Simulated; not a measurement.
TiPbO3:
```
TiPbO3
1.0
    3.93496     0.00000     0.00000
    0.00000     3.93496     0.00000
    0.00000     0.00000     3.93496
Pb Ti O
1 1 3
Direct
  0.00000   0.00000   0.00000
  0.50000   0.50000   0.50000
  0.00000   0.50000   0.50000
  0.50000   0.50000   0.00000
  0.50000   0.00000   0.50000
```

Plane-wave PAW r²SCAN gives a gap of 1.92 eV without spin–orbit coupling, maximum at X, minimum at Γ.

What happens when spin–orbit coupling is switched on?

The gap shrinks by 0.04 eV, to 1.88 eV; maximum at X, minimum at Γ.

Give the electron effective mass with spin–orbit coupling, band 1 of 2 at the edge.

1.5 along [100], 0.95 along [110], 0.75 along [111] (mₑ).

Give the electron effective mass with spin–orbit coupling, band 2 of 2 at the edge.

0.48 along [100], 0.57 along [110], 0.68 along [111] (mₑ).

Give the hole effective mass with spin–orbit coupling.

0.23, 0.75, 0.75 mₑ (principal values).

Space group Pm-3m (cubic perovskite). This is a known high-temperature phase of the composition, computed here at zero pressure and temperature. The r²SCAN relaxation kept the symmetry of its start. At this level the phase is dynamically unstable (imaginary phonons). The run is not spin-polarised.

Potentials: the later of the program's two PAW sets.
